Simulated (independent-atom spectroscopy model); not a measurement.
**X-ray reflectivity of ZnO / Pt / GaN**

Model calculation of the specular X-ray reflectivity by Parratt recursion with Névot-Croce roughness and Henke factors; no beam divergence or background; θ is the grazing angle of incidence, not 2θ. Photon energy 8047.8 eV; layers from the top.

```tsv
layer	density (g/cm³)	thickness (nm)	roughness of its top (nm)
ZnO	5.35	3.21	0.52
Pt	20.25	4.35	0.31
GaN	6.15	substrate	0.4
```

| θ (°) | log₁₀ R |
| --- | --- |
| 0.1 | -0.01 |
| 0.15 | -0.01 |
| 0.2 | -0.02 |
| 0.25 | -0.03 |
| 0.3 | -0.04 |
| 0.35 | -0.08 |
| 0.4 | -0.14 |
| 0.45 | -0.22 |
| 0.5 | -0.33 |
| 0.55 | -0.47 |
| 0.6 | -0.64 |
| 0.65 | -0.84 |
| 0.7 | -1.05 |
| 0.75 | -1.26 |
| 0.8 | -1.46 |
| 0.85 | -1.65 |
| 0.9 | -1.83 |
| 0.95 | -2.02 |
| 1 | -2.24 |
| 1.05 | -2.51 |
| 1.1 | -2.88 |
| 1.15 | -3.36 |
| 1.2 | -3.66 |
| 1.25 | -3.35 |
| 1.3 | -3.06 |
| 1.35 | -2.87 |
| 1.4 | -2.77 |
| 1.45 | -2.73 |
| 1.5 | -2.74 |
| 1.55 | -2.78 |
| 1.6 | -2.86 |
| 1.65 | -2.97 |
| 1.7 | -3.10 |
| 1.75 | -3.27 |
| 1.8 | -3.47 |
| 1.85 | -3.70 |
| 1.9 | -3.97 |
| 1.95 | -4.29 |
| 2 | -4.69 |
| 2.05 | -5.24 |
| 2.1 | -5.96 |
| 2.15 | -5.51 |
| 2.2 | -5.02 |
| 2.25 | -4.72 |
| 2.3 | -4.52 |
| 2.35 | -4.38 |
| 2.4 | -4.28 |
| 2.45 | -4.23 |
| 2.5 | -4.20 |
| 2.55 | -4.21 |

The reflectivity stays below one half from 0.5° on. Away from its ends the grid shows 2 minima deeper than 0.02 in log₁₀ R, and log₁₀ R is -4.2 at 2.55°.
